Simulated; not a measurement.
**AcP in the zincblende structure: what the numbers say**

Method: r²SCAN, scalar-relativistic; no spin polarisation; PAW, 600 eV, Γ-centred 6×6×6 mesh, 0.05 eV Gaussian smearing. The datasets are the program's generated set soft_2.

The cell came from substitution into a structure type; whether the compound takes it is for experiment to say.

The relaxed structure (symmetry read at 0.01 Å). Symmetry: F-43m, No. 216, cubic system. Conventional cell: a = 6.876 Å, b = 6.876 Å, c = 6.876 Å, α = 90.00°, β = 90.00°, γ = 90.00°. Ac (site symmetry -43m) is surrounded by 4 P at 2.98 Å. Around P (site symmetry -43m) lie 4 Ac at 2.98 Å. (Neighbours are counted to 15 % beyond the shortest distance.)

Should it be a metal or an insulator?

Formal charges Ac³⁺, P³⁻ balance and leave closed shells on every ion, so a band insulator is expected, and the gap is 1.67 eV.

What kind of gap is it?

It is indirect: 1.67 eV, against 1.79 eV for the smallest direct gap. Within 0.6 eV of the edges the projected states are 72 % P 3p at the top of the valence band and 80 % Ac 6d at the bottom of the conduction band. The valence edge mixes anion p with metal states, so the bond is partly covalent and the gap isn't a plain transfer from P to Ac.

How ionic is it?

Bader charges against formal ones: Ac +1.85 (+3), P −1.85 (−3). The cations give up 62 % of the formal charge; Bader charges stay under formal ones because the anions' density reaches into the cations' basins, the more so the higher the formal charge and the softer the anion.

How stiff is it, in energy terms?

B0·V0 = 44.1 GPa × 40.64 Å³ = 11.17 eV/atom sets the scale: near the minimum ΔE ≈ ½ B0 V0 x², with x = V/V0 − 1, and a pressure of 0.4 GPa squeezes the volume by about 1 %. At the ends of the curve: x = −4.0 % predicts 8.9 meV/atom and the run gives 9.5; x = +7.0 % predicts 27.5 meV/atom and the run gives 24.7. The curve is steeper than the parabola on the compressed side and flatter on the expanded side: the bulk modulus rises with pressure.

Which Debye temperature follows from the elastic moduli?

K = 44 GPa and G = 5.6 GPa (Hill). With a density of 5.270 g/cm³ (mean mass 129.0 u, 40.64 Å³/atom), K = 44.0 and G = 5.56 GPa from the unrounded constants, v_l = √((K + 4G/3)/ρ) = 3120 m/s and v_t = √(G/ρ) = 1030 m/s. The mean [(1/v_l³ + 2/v_t³)/3]^(−1/3) is 1170 m/s, and θ_D = (ħ/k_B)(6π²/V)^(1/3) v_m ≈ 101 K, with V the volume an atom.

All results together:

| Property | Result |
| --- | --- |
| Volume | 40.64 Å³/atom |
| Band gap | 1.67 eV |
| Smallest direct gap | 1.79 eV |
| Bader charges | Ac 1.85; P -1.85 e |
| f electrons (orthogonalised atomic orbitals) | Ac 0.36 |
| Formation energy from the elements (0 K, uncorrected) | -1.29 eV/atom |
| Bulk modulus (Birch–Murnaghan) | 44 GPa |
| Pressure derivative B0′ | 3.7 |
| Shear modulus (Hill) | 5.6 GPa |
| Young's modulus | 16.0 GPa |
| Poisson's ratio | 0.44 |
| Elastically stable | yes |

Semilocal functionals underestimate band gaps, commonly by a third or more. No spin–orbit coupling, a notable omission for heavy elements.

Wall times with 2 atoms in the input, where recorded: r2SCAN single point (6 runs), 4.3 to 24 s each; r2SCAN elastic-constant run, 73 s. They ran on 2 threads of Arm Neoverse V2. Launch command: `dft run input.yaml --threads 2 --pin off --max-ram 3072MiB --backend cpu --events-out ev --progress --plain --runs-dir out`. Each time covers all that its run computed. The hosts were shared, and the program was a development build.
